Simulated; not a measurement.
YTiGe in space group P4/nmm (No. 129; Y on 2c, Ge on 2c, Ti on 2a) at seven volumes, the unnamed program at the PBE level (PAW), shape and atoms relaxed at each. One row is withheld.

```
V (Å³/atom)  P (GPa)
-----------  -------
19.223         10.06
19.857             ?
20.491          2.84
21.124          0.00
21.758         -2.40
22.392         -4.42
23.025         -6.06
```

Q: Fit the shown pressures and predict the withheld one.

A: P = (3/2)B₀(x^(7/2) − x^(5/2))[1 + (3/4)(B′ − 4)(x − 1)] with x = (V₀/V)^(2/3). Least squares on the six rows gives V₀ = 21.124 Å³/atom, B₀ = 86.0 GPa, B′ = 4.57. At V = 19.857, x = 1.0421 and P = 6.13 GPa. The run itself gave 6.17 GPa.

The workflow started from an entry of the Crystallography Open Database (COD), which files this formula under 2 space groups. Its standing as an ambient phase is unchecked. Symmetry was held in the PBE relaxation; whether a distortion lowers the energy is not shown. The run is not spin-polarised.

Potentials: the later of the program's two PAW sets.
